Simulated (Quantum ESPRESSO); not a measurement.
## Quadrupole interaction in Al2CdS4 (changed cell)

```yaml
crystal:
  lattice:
    - [0.00000, 5.08759, 5.24175]
    - [5.08759, 0.00000, 5.24175]
    - [5.08759, 5.08759, 0.00000]
  atoms:
    - { symbol: Al, position: [0.12500, 0.12500, 0.12500] }
    - { symbol: Al, position: [0.62500, 0.12500, 0.12500] }
    - { symbol: Al, position: [0.12500, 0.12500, 0.62500] }
    - { symbol: Al, position: [0.12500, 0.62500, 0.12500] }
    - { symbol: Cd, position: [0.75000, 0.75000, 0.75000] }
    - { symbol: Cd, position: [0.50000, 0.50000, 0.50000] }
    - { symbol: S, position: [0.35822, 0.35822, 0.91795] }
    - { symbol: S, position: [0.88440, 0.33205, 0.89178] }
    - { symbol: S, position: [0.35822, 0.35822, 0.36560] }
    - { symbol: S, position: [0.33205, 0.88440, 0.89178] }
    - { symbol: S, position: [0.36560, 0.91795, 0.35822] }
    - { symbol: S, position: [0.89178, 0.89178, 0.33205] }
    - { symbol: S, position: [0.91795, 0.36560, 0.35822] }
    - { symbol: S, position: [0.89178, 0.89178, 0.88440] }
```
The cell was made here from a computed Materials Project entry: strained by +2 % along the cube axis and by -1 % across it, atoms relaxed (PBE without dispersion, pw.x of a modified build of Quantum ESPRESSO, symmetry kept). The parent is Al2CdS4 in Fd-3m; whether this form has been observed was not checked. Stability against distortions was not tested.

Computed: field gradients by PBE PAW (JTH datasets; density from pw.x of Quantum ESPRESSO, gradients reconstructed from it by a script), 20 Ha, k-mesh 4×4×4 through Γ.

```tsv
site	site symmetry	Vzz (10²¹ V/m²)	η_Q	∣C_Q∣ (MHz)
Al (atoms 1, 2, 3, 4)	2/m	0.62	0.89	2.19 (²⁷Al)
Cd (atoms 5, 6)	-4m2	-1.47	0.00	–
S (atoms 7, 8, 9, 10, 11, 12, …)	m	1.25	0.06	2.05 (³³S)
```

Quadrupole moments taken as inputs (sizes, barn, from the tables of PySCF and pymatgen): ²⁷Al 0.1466, ³³S 0.0678.

Principal values are ordered |Vxx| ≤ |Vyy| ≤ |Vzz|, η = (Vxx − Vyy)/Vzz, and C_Q = eQVzz/h is given by its size. Cores are frozen. Against all-electron runs on small test molecules, this scheme's |Vzz| missed by −7 % on Al, −3 % on S. Cd had no test against all-electron runs. Static lattice: thermal averaging is not included.
